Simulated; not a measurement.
A starting guess for Ge:

```xyz
2
Lattice="0.0000 2.8300 2.8300 2.8300 0.0000 2.8300 2.8300 2.8300 0.0000" Properties=species:S:1:pos:R:3 pbc="T T T"
Ge     2.8300     2.8300     2.8300
Ge     4.2450     4.2450     4.2450
```

Task: What pressure does r²SCAN (plane waves, PAW) find here?

Result: 0.4 GPa.

Task: Cell and atoms are relaxed under the start's symmetry. What changes?

Result: The volume grows by 0.6 % and the energy changes by 0 meV/atom; space group Fd-3m. Structure at the end of this first relaxation, on a coarse k-mesh:
```xyz
2
Lattice="0.0000 2.8355 2.8355 2.8355 0.0000 2.8355 2.8355 2.8355 0.0000" Properties=species:S:1:pos:R:3 pbc="T T T"
Ge     2.8355     2.8355     2.8355
Ge     4.2532     4.2532     4.2532
```

The cell was relaxed with r²SCAN under the symmetry of its start.

Potentials: the earlier of the program's two PAW sets. The files were generated under PBE; for other functionals the program regenerates the frozen cores, and for LDA and PBEsol the local potential too.
